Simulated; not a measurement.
MgF₂ (rutile, space group No. 136) under volume change, r²SCAN in a plane-wave PAW code, shape and atoms relaxed at each volume.

```tsv
V (Å³/atom)	E − E(relaxed) (meV/atom)	P (GPa)	gap on the k-mesh (eV)
9.872	(withheld)	(withheld)	(withheld)
10.197	14.2	7.40	8.51
10.522	3.3	3.39	8.28
10.848	0.0	-0.02	8.07
11.173	(withheld)	(withheld)	(withheld)
11.499	11.5	-5.35	7.68
11.824	24.5	-7.39	7.50
```

Problem. What belongs in the gaps?

Solution. 
- 9.872, E − E(relaxed) (meV/atom): 33.9
- 9.872, P (GPa): 12.12
- 9.872, gap on the k-mesh (eV): 8.76
- 11.173, E − E(relaxed) (meV/atom): 3.1
- 11.173, P (GPa): -2.91
- 11.173, gap on the k-mesh (eV): 7.87

Problem. What does a third-order Birch–Murnaghan fit give for V₀, B₀ and B′?

Solution. V₀ = 10.85 Å³/atom, B₀ = 104 GPa, B′ = 4.5.

Problem. How does the gap respond to pressure near equilibrium?

Solution. dE_g/d ln V ≈ -6.9 eV, so dE_g/dP = −(dE_g/d ln V)/B₀ ≈ 66 meV/GPa (for the gap sampled on this mesh).

Space group P4_2/mnm (rutile). Symmetry was held in the r²SCAN relaxation.

Potentials: the later of the program's two PAW sets.
